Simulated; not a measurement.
TiPbO3 (cubic perovskite, space group No. 221) under volume change, the unnamed program at the PBE level (PAW), scaled uniformly.

| V (Å³/atom) | E − E(relaxed) (meV/atom) | P (GPa) |
|---|---|---|
| 11.357 | 64.8 | 20.14 |
| 11.732 | 27.2 | 12.30 |
| 12.106 | 6.4 | 5.65 |
| 12.481 | 0.0 | 0.00 |
| 12.855 | 5.7 | -4.79 |
| 13.230 | 21.8 | -8.85 |
| 13.604 | 46.6 | -12.29 |

Question: What does a third-order Birch–Murnaghan fit give for V₀, B₀ and B′?

Answer: V₀ = 12.48 Å³/atom, B₀ = 173 GPa, B′ = 4.5.

Space group Pm-3m (cubic perovskite). This is a known high-temperature phase of the composition, computed here at zero pressure and temperature. The PBE relaxation kept the symmetry of its start; its stability against distortions is not shown here. The run is not spin-polarised. The program gave a warning on the electronic state, which may not be the lowest. Scalar-relativistic: spin–orbit coupling is off unless named, which matters more the heavier the elements.

Potentials: the later of the program's two PAW sets.
